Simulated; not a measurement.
Gd:
```
CELL_PARAMETERS angstrom
      3.53912     0.00000     0.00000
     -1.76956     3.06496     0.00000
      0.00000     0.00000     5.64429
ATOMIC_POSITIONS crystal
  Gd 0.33333 0.66667 0.50000
  Gd 0.66667 0.33333 0.00000
```
The run is spin-polarised; directions of the spins, atom by atom: ↑ ↓.

Relaxed with PBEsol. Special points in fractions of this cell's reciprocal vectors: Γ (0.000, 0.000, 0.000); M (0.500, 0.000, 0.000); K (0.333, 0.333, 0.000); A (0.000, 0.000, 0.500); L (0.500, 0.000, 0.500); H (0.333, 0.333, 0.500).

**Question.** List the band energies nearest the Fermi level at these points for PBEsol in a plane-wave PAW code.

**Answer.** In eV from the Fermi level; about four levels below and three above (degenerate sets whole), none deeper than 8.9 eV; points with the same levels are listed once.

```json
[
 {"k": "Γ ↑", "below": "-4.37 -4.37 -4.34 -2.08", "above": "0.51 0.59 0.67 0.67"},
 {"k": "M ↑", "below": "-4.34 -1.89 -1.26 -1.06", "above": "0.46 0.62 0.68"},
 {"k": "K ↑", "below": "-1.04 -0.57 -0.17 -0.16", "above": "0.61 0.63 0.66"},
 {"k": "A ↑", "below": "-4.37 -4.37 -4.34 -3.40 -2.75", "above": "0.23 0.52 0.71 0.71"},
 {"k": "L ↑", "below": "-4.34 -2.04 -1.78 -0.34", "above": "0.32 0.60 0.68"},
 {"k": "H ↑", "below": "-0.61 -0.54 -0.47 -0.23", "above": "0.27 0.67 0.71"}
]
```

Space group P6_3/mmc (hcp (Mg type)). The PBEsol relaxation kept the symmetry of its start, as lowered by the spin order. Spin order of the final state: antiferromagnetic, chosen from 5 collinear starts compared on coarse meshes (ties went to the first, and starts can fall back to one state), not a proven ground state. Textbook magnetic order: ferromagnetic. The 4f shell is in the valence, and the state reached may lie above the lowest one. No Hubbard U is applied. Point labels and valley counts follow the cell and symmetry of the run, lower than the named group. Spin–orbit coupling is left out wherever it is not named.

Potentials: the earlier of the program's two PAW sets. The files were generated under PBE; for other functionals the program regenerates the frozen cores, and for LDA and PBEsol the local potential too.
